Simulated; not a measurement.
## AlB2-type ThPb2

Method: PBEsol, scalar-relativistic; no spin polarisation; PAW, 420 eV, 8×8×10 k-mesh, Gaussian smearing of 0.05 eV; PAW files: the program's generated set soft_2.

```
Th Pb
1.0
     5.46337    0.00000    0.00000
    -2.73169    4.73142    0.00000
     0.00000    0.00000    3.38653
Th Pb
1 2
Direct
  0.00000 0.00000 0.00000
  0.33333 0.66667 0.50000
  0.66667 0.33333 0.50000
```

This is a trial structure made by placing the elements on a prototype's sites, so it needn't be the stable form.

The cell above was scaled in volume, and shape and atoms were relaxed at each volume within its symmetry. Energies are counted from the cell above.

| V (Å³/atom) | ΔE (meV/atom) | P from the stress (GPa) |
| --- | --- | --- |
| 28.013 | 9.94 | 2.89 |
| 28.596 | 2.36 | 1.37 |
| 29.180 | 0.00 | 0.00 |
| 29.764 | 2.22 | -1.20 |
| 30.347 | 8.66 | -2.31 |

Do the energies and the pressures agree? Compare −ΔE/ΔV between neighbouring points (1 meV/Å³ = 0.1602 GPa) with the mean of their pressures.

```json
{"interval (Å³/atom)": "28.01 to 28.60", "−ΔE/ΔV (GPa)": "2.1", "mean P (GPa)": "2.1"}
{"interval (Å³/atom)": "28.60 to 29.18", "−ΔE/ΔV (GPa)": "0.6", "mean P (GPa)": "0.7"}
{"interval (Å³/atom)": "29.18 to 29.76", "−ΔE/ΔV (GPa)": "-0.6", "mean P (GPa)": "-0.6"}
{"interval (Å³/atom)": "29.76 to 30.35", "−ΔE/ΔV (GPa)": "-1.8", "mean P (GPa)": "-1.8"}
```
They differ by 0.05 GPa at most.

What do the two routes give for V0, B0 and B0′?

A third-order Birch–Murnaghan fit of the energies: V0 = 29.18 Å³/atom, B0 = 64 GPa, B0′ = 4.4. A polynomial of P in ln V, with B = −dP/d ln V at P = 0: V0 = 29.18 Å³/atom, B0 = 64 GPa, B0′ = 4.4.

B0·V0 = 63.7 GPa × 29.18 Å³ = 11.60 eV/atom sets the scale: near the minimum ΔE ≈ ½ B0 V0 x², with x = V/V0 − 1, and a pressure of 0.6 GPa squeezes the volume by about 1 %. At the ends of the curve: x = −4.0 % predicts 9.2 meV/atom and the run gives 9.9; x = +4.0 % predicts 9.3 meV/atom and the run gives 8.7. The curve is steeper than the parabola on the compressed side and flatter on the expanded side: the bulk modulus rises with pressure.

These numbers lack spin–orbit coupling. The run is a metal.

Wall-clock times with 3 atoms in the input, where recorded: PBEsol fixed-volume relaxation (4 runs), 5 to 7.3 s each; PBEsol single point, 10 s. They ran on 4 threads (processor not recorded). Each time covers all that its run computed. The program was a development build.
